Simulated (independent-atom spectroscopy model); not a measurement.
# Photoelectron survey of La₂O₃

Material: La₂O₃, density 6.51 g/cm³ (nominal value). Peak areas are calculated for a homogeneous solid (computed cross sections, dipole angular factors, TPP-2M paths, tabulated binding energies of the elements, no chemical shifts). The TPP-2M gap parameter is 5.5 eV. Listed are full shells bound by more than 14 eV, with kinetic energy above 150 eV and area above 1 % of the strongest (a doublet is listed only if both partners pass the cuts on binding and kinetic energy, and then whole if its stronger partner passes 1 %); Auger lines and the 2s levels of N, O and F are left out, and shallow levels are bands in real solids.

Conditions: photon energy 1486.7 eV, 60° between source and analyser.

```tsv
binding energy (eV)	assignment	relative intensity
16.8	La 5p3/2	3.2
19.3	La 5p1/2	1.6
34.3	La 5s	1.6
102.5	La 4d5/2	24.8
105.3	La 4d3/2	17.2
196.0	La 4p3/2	18.1
205.8	La 4p1/2	8.7
274.7	La 4s	7.2
532.0	O 1s	22.2
836.0	La 3d5/2	100.0
853.0	La 3d3/2	67.8
1128.0	La 3p3/2	30.4
1209.0	La 3p1/2	11.8
```
